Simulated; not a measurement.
Input:

Input:
```yaml
crystal:
  lattice:
    - [2.4751522678, 1.4290298281, 3.6606912415]
    - [-2.4751522678, 1.4290298281, 3.6606912415]
    - [0.0, -2.8580596562, 3.6606912415]
  atoms:
    - { symbol: Mg, position: [0.125391332, 0.125391332, 0.125391332] }
    - { symbol: Mg, position: [0.874608668, 0.874608668, 0.874608668] }
    - { symbol: Si, position: [0.5, 0.5, 0.5] }
    - { symbol: Ni, position: [0.5, 0.5, 0.0] }
    - { symbol: Ni, position: [0.0, 0.5, 0.5] }
    - { symbol: Ni, position: [0.5, 0.0, 0.5] }
kpoints:
  mp_grid: { grid: [10, 10, 10] }
  band_path:
    path:
      - [[0.0, 0.0, 0.0], [0.5, 0.5, 0.5], [0.7317400191, 0.2682599809, 0.5]]  # Γ-T-H_2
      - [[0.5, -0.2682599809, 0.2682599809], [0.5, 0.0, 0.0], [0.0, 0.0, 0.0], [0.3841299905, -0.3841299905, 0.0]]  # H_0-L-Γ-S_0
      - [[0.6158700095, 0.0, 0.3841299905], [0.5, 0.0, 0.5], [0.0, 0.0, 0.0]]  # S_2-F-Γ
    npoints: 16
hamiltonian:
  xc: r2scan
  pseudopotentials: { paw: { folder: ./paw }, kind: paw }
scf:
  n_extra_bands: 12
  convergence: { dr2_threshold: 0.0000000001 }
  occupations: { method: gaussian, width: 0.05 }
checkpoint: { write: metal.run }
output:
  forces: true
  stress: true
  eigenvalues: true
  cutoff_correction: 700 eV
  dos:
    e_range: [-15.0, 12.0]
    de: 0.05
    nscf_kmesh: { grid: [16, 16, 16] }
    projected: { site_lists: { cell: [Mg, Ni, Si] } }
```

Output (shortened):

```
Pseudopotential: Mg, paw, valence charge 10
Pseudopotential: Si, paw, valence charge 4
Pseudopotential: Ni, paw, valence charge 18
Functional definition: r2SCAN
Crystal: 6 atoms, lattice volume = 77.689 Å³
Basis set: ecut = 500 eV, 1957 PW (Γ), exchange–correlation on 144×144×144 points (64 copies of the dense FFT grid, shifted against one another)
Bands: 51, of which v1, the nominal top of the filled ones, is band 39 counted from 1 (38 counted from 0)
Symmetry: 12 space group operations
Space group: R-3m (ITA 166), of the structure as read, at distance tolerance 4.3e-5 Å
k-points: 116 of 1000
SCF iter   1: F=—  HF=-22030.687518 eV  |F-HF|=—  |Δ(HF+E_count)|=         —  Δρ=7.06e-2  dr2=4.04e0  dr2_τ=2.31e-1  ethr=3.10e-3  ⟨swp⟩=5.9  Hψ=23304  notcnv=0  defer=100
preconditioner: auto → Kerker (q_TF=auto, 2.730 Å⁻¹)
SCF iter   2: F=—  HF=-22030.725157 eV  |F-HF|=—  |Δ(HF+E_count)|=   3.76e-2  Δρ=6.56e-2  dr2=1.63e0  dr2_τ=1.42e-2  ethr=3.10e-3  ⟨swp⟩=3.0  Hψ=10271  notcnv=0  defer=660
SCF iter   3: F=—  HF=-22030.529890 eV  |F-HF|=—  |Δ(HF+E_count)|=   1.95e-1  Δρ=3.36e-2  dr2=1.16e0  dr2_τ=7.27e-3  ethr=2.09e-3  ⟨swp⟩=2.9  Hψ=9371  notcnv=0  defer=659
SCF iter   4: F=—  HF=-22030.428586 eV  |F-HF|=—  |Δ(HF+E_count)|=   1.01e-1  Δρ=1.16e-2  dr2=2.18e-1  dr2_τ=1.49e-3  ethr=1.48e-3  ⟨swp⟩=2.0  Hψ=6321  notcnv=0  defer=659
SCF iter   5: F=—  HF=-22030.401337 eV  |F-HF|=—  |Δ(HF+E_count)|=   2.72e-2  Δρ=9.26e-3  dr2=4.33e-2  dr2_τ=3.46e-4  ethr=2.79e-4  ⟨swp⟩=2.0  Hψ=7665  notcnv=0  defer=663
SCF iter   6: F=—  HF=-22030.397077 eV  |F-HF|=—  |Δ(HF+E_count)|=   4.26e-3  Δρ=1.74e-3  dr2=5.64e-3  dr2_τ=4.27e-5  ethr=5.55e-5  ⟨swp⟩=2.1  Hψ=8020  notcnv=0  defer=663
SCF iter   7: F=—  HF=-22030.396176 eV  |F-HF|=—  |Δ(HF+E_count)|=   9.01e-4  Δρ=2.13e-3  dr2=3.36e-3  dr2_τ=7.95e-6  ethr=7.24e-6  ⟨swp⟩=2.0  Hψ=7878  notcnv=0  defer=663
SCF iter   8: F=—  HF=-22030.395792 eV  |F-HF|=—  |Δ(HF+E_count)|=   3.84e-4  Δρ=1.33e-4  dr2=1.70e-5  dr2_τ=4.63e-7  ethr=4.30e-6  ⟨swp⟩=1.7  Hψ=5917  notcnv=0  defer=663
SCF iter  14: F=-22030.395799 eV  HF=-22030.395799 eV  |F-HF|=3.64e-12  |Δ(HF+E_count)|=  7.28e-12  Δρ=1.08e-7  dr2=7.66e-12  dr2_τ=2.03e-13  ethr=1.00e-12  ⟨swp⟩=10.8  Hψ=29558  notcnv=0
SCF 1 converged in 14 iterations: F = -22030.395799 eV  dr2 = 7.66e-12
NSCF: frozen V_eff on 115 k-points
NSCF: frozen V_eff on 417 k-points
SCF converged after 14 iterations
Free energy (F): -22030.395799 eV
Harris-Foulkes:  -22030.395799 eV  (|F-HF|=3.64e-12)
Internal energy: -22030.393550 eV  (E = F + TS)
E sigma→0 (E₀):  -22030.394674 eV
Entropy (-TS):   -0.002249 eV (-0.375 meV/atom)
Estimated correction to a cutoff of 700 eV: -0.010186 eV
Fermi energy:    12.783977 eV
--- Per-component energies (eV) ---
  E_band       = -1764.084471
  E_kinetic    = 1211.191720
  E_local      = -13824.969528  (includes V_loc(G=0)·N_el)
  E_nonlocal   = 69.015059
  E_hartree    = 6683.550254
  E_xc         = -432.921875
  E_vxc        = -611.812875  (∫ρ·V_xc dr)
  E_paw        = -6139.261258  (= ΣΔE_a)
  E_vpaw       = -2015.070089  (= ΣTr[D̂ρ^β])
  E_aug_tail   = 0.001437  (compensation charges beyond the density's cutoff)
  E_vtau       = 40.459142  (kinetic-family band-sum trace: ∫τ·v_τ [+ j·A + Jᵃ·Aᵃ] dr)
  E_ewald      = -9595.970307
  E_core_change = -1.029052  (= ΣΔE_core)
  E_smearing   = -0.002249  (= −TS)
  E_closure    =  0.000000  (closes the sum)
  Σ components = -22030.395799   (vs F -22030.395799, Δ=0.00e0)
  [band-id]    e_kinetic+e_local+e_nonlocal+2·e_hartree+e_vxc+e_vpaw+e_augmentation_tail+e_vtau = -1764.084627   (vs E_band -1764.084471, Δ=-1.56e-4)
--- Forces (eV/Å), atoms counted from 1 ---
  atom   1  Mg     0.00000000     0.00000000     0.00010029
  atom   2  Mg     0.00000000     0.00000000    -0.00010029
  atom   3  Si     0.00000000     0.00000000     0.00000000
  atom   4  Ni     0.00000000     0.00000000     0.00000000
  atom   5  Ni     0.00000000     0.00000000     0.00000000
  atom   6  Ni     0.00000000     0.00000000     0.00000000
  max |Σ_I F_I| component: 6.94e-18 eV/Å
--- Stress (GPa, compression-positive) ---
        0.003847       0.000000       0.000000
        0.000000       0.003847       0.000000
        0.000000       0.000000       0.001382
  P = ⅓ Tr σ = 0.0030 GPa (0.030 kbar)
--- Band table (eV; the first three rows and the last of 116) ---
  k-point 0: bands = ["-93.9315", "-93.9128", "-93.9128", "-65.3137", "-65.3064", "-53.0452", "-52.9554", "-52.9554", "-52.8005", "-52.7743", "-52.7743", "-52.7025", "-52.7025", "-52.6948", "-30.4328", "-30.4256", "-30.4256", "-30.4084", "-30.4084", …
  k-point 1: bands = ["-93.9311", "-93.9132", "-93.9128", "-65.3136", "-65.3065", "-53.0428", "-52.9568", "-52.9551", "-52.7992", "-52.7740", "-52.7726", "-52.7051", "-52.7032", "-52.6960", "-30.4330", "-30.4258", "-30.4256", "-30.4084", "-30.4083", …
  k-point 2: bands = ["-93.9300", "-93.9144", "-93.9128", "-65.3133", "-65.3067", "-53.0361", "-52.9610", "-52.9544", "-52.7958", "-52.7726", "-52.7676", "-52.7127", "-52.7070", "-52.6981", "-30.4333", "-30.4263", "-30.4257", "-30.4083", "-30.4078", …
  k-point 115: bands = ["-93.9315", "-93.9128", "-93.9128", "-65.3100", "-65.3100", "-53.0457", "-52.9552", "-52.9552", "-52.8008", "-52.7745", "-52.7745", "-52.7023", "-52.7023", "-52.6948", "-30.4332", "-30.4300", "-30.4300", "-30.4041", "-30.4041", …
```

Cost: roughly 4 core-minutes on shared cores.

The workflow started from a Materials Project entry (that database holds measured and hypothetical structures alike); the Crystallography Open Database copy checked does not list it. Whether it is the stable phase at ambient conditions was not checked. The cell was relaxed with r²SCAN under the symmetry of its start; its stability against distortions is not shown here. The run is not spin-polarised.

Potentials: the earlier of the program's two PAW sets. The files were generated under PBE; for other functionals the program regenerates the frozen cores, and for LDA and PBEsol the local potential too.

The program is a plane-wave DFT code.
